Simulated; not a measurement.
Relaxed ZrSiS (space group P4/nmm):

```
CELL_PARAMETERS angstrom
      3.49842     0.00000     0.00000
      0.00000     3.49842     0.00000
      0.00000     0.00000     7.97355
ATOMIC_POSITIONS crystal
  Zr 0.00000 0.50000 0.72859
  Zr 0.50000 0.00000 0.27141
  Si 0.00000 0.00000 0.00000
  Si 0.50000 0.50000 0.00000
  S  0.50000 0.00000 0.62029
  S  0.00000 0.50000 0.37971
```

The atoms are displaced by Q × the pattern below (from a DFPT mode at Γ, largest move 1; Q in Å), at fixed cell. It is one choice among 2 degenerate patterns.

| atom | x | y | z |
|---|---|---|---|
| Zr1 | 0.000 | -0.428 | 0.000 |
| Zr2 | 0.000 | -0.428 | 0.000 |
| Si3 | 0.000 | 0.248 | 0.000 |
| Si4 | 0.000 | 0.248 | 0.000 |
| S5 | 0.000 | 1.000 | 0.000 |
| S6 | 0.000 | 1.000 | 0.000 |

All values below come from LDA (plane waves to 420 eV, PAW, scalar-relativistic). k mesh 13×13×6 (Γ-centred), Fermi-Dirac smearing 0.05 eV. Energies are smeared free energies. Compression counts positive. With partly filled bands, energies and forces of such displacements shift with the k mesh and the smearing. The PAW data are the program's earlier set. ZrSiS is run without spin polarisation. ZrSiS was relaxed with its symmetry unable to fall. The zero of ΔE is the undisplaced structure.

```
Q (Å)   P (GPa)  −dE/dQ from forces (eV/Å)  ΔE (meV/cell)
------  -------  -------------------------  -------------
-0.180      3.1                      6.138            [?]
-0.150      2.1                      5.059            373
-0.120      1.4                      4.003            237
-0.090      0.8                      2.973            [?]
-0.060      0.3                      1.967            [?]
-0.030      0.1                      0.979            [?]
0.000       0.0                      0.000              0
0.030       0.1                     -0.979            [?]
0.060       0.3                     -1.967            [?]
0.090       0.8                     -2.973            [?]
0.120       1.4                     -4.003            237
0.150       2.1                     -5.059            373
0.180       3.1                     -6.138            [?]
```

Q: Complete the blanks.

A: 
- -0.180, ΔE (meV/cell): 541
- -0.090, ΔE (meV/cell): 133
- -0.060, ΔE (meV/cell): 59
- -0.030, ΔE (meV/cell): 15
- 0.030, ΔE (meV/cell): 15
- 0.060, ΔE (meV/cell): 59
- 0.090, ΔE (meV/cell): 133
- 0.180, ΔE (meV/cell): 541

(For displaced atoms, the force is minus the slope of the energy, and its curvature is a force constant, which sets phonon frequencies.)
